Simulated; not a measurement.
AlGaAs₂:
```
CELL_PARAMETERS angstrom
      4.01076     0.00000     0.00000
      0.00000     4.01076     0.00000
      0.00000     0.00000     5.65959
ATOMIC_POSITIONS crystal
  Ga 0.00000 0.00000 0.00000
  As 0.50000 0.00000 0.25024
  Al 0.50000 0.50000 0.50000
  As 0.00000 0.50000 0.74976
```

Tensor components refer to the Cartesian frame of this cell.

Q: Give the proper piezoelectric stress tensor with relaxed ions from PBEsol (plane waves, PAW).

A: In C/m², rows x, y, z, Voigt columns; mesh uncertainty up to 0.01.
```
 0.00   0.00   0.00   0.00  -0.15   0.00
 0.00   0.00   0.00   0.15   0.00   0.00
-0.13   0.13   0.00   0.00   0.00   0.00
```

The elastic tensor of the same run (GPa):

```
 134  26.9  51.8   0.0   0.0   0.0
26.9   134  51.8   0.0   0.0   0.0
51.8  51.8   108   0.0   0.0   0.0
 0.0   0.0   0.0  52.7   0.0   0.0
 0.0   0.0   0.0   0.0  52.7   0.0
 0.0   0.0   0.0   0.0   0.0  28.4
```

Q: Convert to strain constants d = e·S.

A: In pC/N:
```
 0.0   0.0   0.0   0.0  -2.8   0.0
 0.0   0.0   0.0   2.8   0.0   0.0
-1.2   1.2   0.0   0.0   0.0   0.0
```

Space group P-4m2. The start of the workflow was typed in or built on a structure type; neither database checked (COD, Materials Project) lists it. Its standing as an ambient phase is unchecked. The cell was relaxed with PBEsol under the symmetry of its start; its stability against distortions is not shown here. Signs of piezoelectric constants follow the polarity of the cell as given.

Potentials: the earlier of the program's two PAW sets. The files were generated under PBE; for other functionals the program regenerates the frozen cores, and for LDA and PBEsol the local potential too.
